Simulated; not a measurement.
**Question.** Each is relaxed and computed with plane-wave PAW PBE. Which is the only one with a gap?
A. SiGe, P-6m2 (Ge on 1a, Si on 1f)
B. Si3Ge, P-4m2 (Si on 2g, Si on 1a, Ge on 1c)
C. SiSnGeC, R3m (C on 3a, Si on 3a, Ge on 3a, Sn on 3a)
D. SnGe3, P-4m2 (Ge on 2g, Ge on 1a, Sn on 1c)

**Answer.** B, Si3Ge, P-4m2 (Si on 2g, Si on 1a, Ge on 1c). Si3Ge: gap 0.39 eV (indirect); SiSnGeC: metal; SiGe: metal; SnGe3: metal. Constructed cells (a structure type filled with these elements, in neither database checked): SiGe, P-6m2 (Ge on 1a, Si on 1f). Typed or built starts, not in the databases checked: Si3Ge, P-4m2 (Si on 2g, Si on 1a, Ge on 1c); SiSnGeC, R3m (C on 3a, Si on 3a, Ge on 3a, Sn on 3a); SnGe3, P-4m2 (Ge on 2g, Ge on 1a, Sn on 1c). All cells were relaxed under the symmetry of their starts (and spin orders); stability against distortions was not tested throughout. Scalar-relativistic: spin–orbit coupling is off unless named, which matters more the heavier the elements.

Potentials: the earlier of the program's two PAW sets.
